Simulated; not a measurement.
HgI2:
```
CELL_PARAMETERS angstrom
      4.45098     0.00000     0.00000
      0.00000     4.45098     0.00000
      0.00000     0.00000    13.00842
ATOMIC_POSITIONS crystal
  Hg 0.00000 0.00000 0.50000
  Hg 0.50000 0.50000 0.00000
  I  0.50000 0.00000 0.13511
  I  0.50000 0.00000 0.63511
  I  0.00000 0.50000 0.36489
  I  0.00000 0.50000 0.86489
```

Relaxed with r²SCAN. Special points in fractions of this cell's reciprocal vectors: Γ (0.000, 0.000, 0.000); X (0.000, 0.500, 0.000); M (0.500, 0.500, 0.000); Z (0.000, 0.000, 0.500); R (0.000, 0.500, 0.500); A (0.500, 0.500, 0.500).

List the band energies nearest the valence-band maximum at these points for plane-wave PAW r²SCAN.

In eV from the valence-band maximum; about four levels below and three above (degenerate sets whole), none deeper than 8.9 eV; points with the same levels are listed once.

```tsv
k	below	above
Γ	-0.44 -0.44 -0.30 0.00 0.00	1.57 2.66 4.53
X	-0.67 -0.67 -0.32 -0.32	2.36 2.36 6.18 6.18
M	-1.45 -1.45 -1.22 -1.22	2.82 2.82 4.68 4.68
Z	-0.25 -0.25 -0.13 -0.13	2.16 2.16 4.65 4.65
R	-0.77 -0.77 -0.32 -0.32	2.42 2.42 5.86 5.86
A	-1.34 -1.34 -1.33 -1.33	2.84 2.84 5.19 5.19 5.19 5.19
```

Space group P4_2/nmc. The workflow started from a Materials Project entry (that database holds measured and hypothetical structures alike); the Crystallography Open Database files this formula in space group No. 137, but the cells were not matched. Its standing as an ambient phase is unchecked. Symmetry was held in the r²SCAN relaxation; whether a distortion lowers the energy is not shown. A crystal of weakly bound layers computed without a dispersion correction: the cell and the soft elastic constants depend strongly on that. Spin–orbit coupling is left out wherever it is not named.

Potentials: the later of the program's two PAW sets.
